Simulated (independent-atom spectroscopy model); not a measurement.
# TbGa₂Pd: ion backscattering

Material: TbGa₂Pd, density 9.15 g/cm³ (from a DFT-relaxed cell). Simulated ion backscattering from a thin film (Rutherford cross sections with L'Ecuyer screening, mean atomic weights, no energy loss or resonances); ideal resolution, and atoms about as light as the ion give no peak.

Conditions: 2 MeV ⁴He ions, scattering angle 120°.

| energy (keV) | assignment | relative intensity | kinematic factor | cross section (b/sr) |
| --- | --- | --- | --- | --- |
| 1683 | Ga | 45.7 | 0.8416 | 2.19 |
| 1786 | Pd | 50.3 | 0.8932 | 4.83 |
| 1854 | Tb | 100.0 | 0.9272 | 9.60 |

Q: How do the shares of the listed intensity compare with the atomic fractions?

A: Tb: 51.0 % of the intensity, 25.0 % of the atoms; Pd: 25.7 % of the intensity, 25.0 % of the atoms; Ga: 23.3 % of the intensity, 50.0 % of the atoms. The Rutherford cross section grows roughly as Z².
